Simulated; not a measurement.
# Formation energy of AcSi (CrB-type structure)

Computed with an electronic-structure code (plane waves, PAW, 600 eV cutoff): PBE with spin–orbit coupling, two-component spinors, Γ-centred 8×8×8 mesh, 0.05 eV Gaussian smearing. The datasets are the program's generated set soft_2.

The structure was built from a prototype; whether the compound forms in it isn't claimed.

It takes space group Cmcm (No. 63, orthorhombic). Conventional cell: a = 4.731 Å, b = 11.693 Å, c = 4.095 Å, α = 90.00°, β = 90.00°, γ = 90.00°. Ac (site symmetry m2m) is surrounded by 7 Si at 3.26 to 3.43 Å. Si (site symmetry m2m) is surrounded by 2 Si at 2.55 Å. (Shells end 15 % past the nearest neighbour.)

The elements were computed in their standard states with the same datasets, cutoff and functional (metals past bismuth relaxed, though not below 94.5 % of their measured volumes, the rest of the way estimated from pressure and bulk modulus). Absolute energies hang on the potentials; compare differences alone.

Energy of the relaxed cell (4 atoms, smearing extrapolated to zero): -33354.310 eV. Elements, in eV/atom: Ac -16040.174, Si -635.813.

**Question.** What is the formation energy?

**Answer.** [-33354.310 − (2 × -16040.174 + 2 × -635.813)] / 4 = -0.58 eV/atom, or -56 kJ per mole of atoms.

The value is for 0 K, without zero-point energy. A negative value shows stability against the elements alone, not against other compounds or structures.

Run time: the run behind this (4 atoms in its input, 2 SCF iterations) needed 13 min on 4 threads (processor not recorded). The program was a development build.
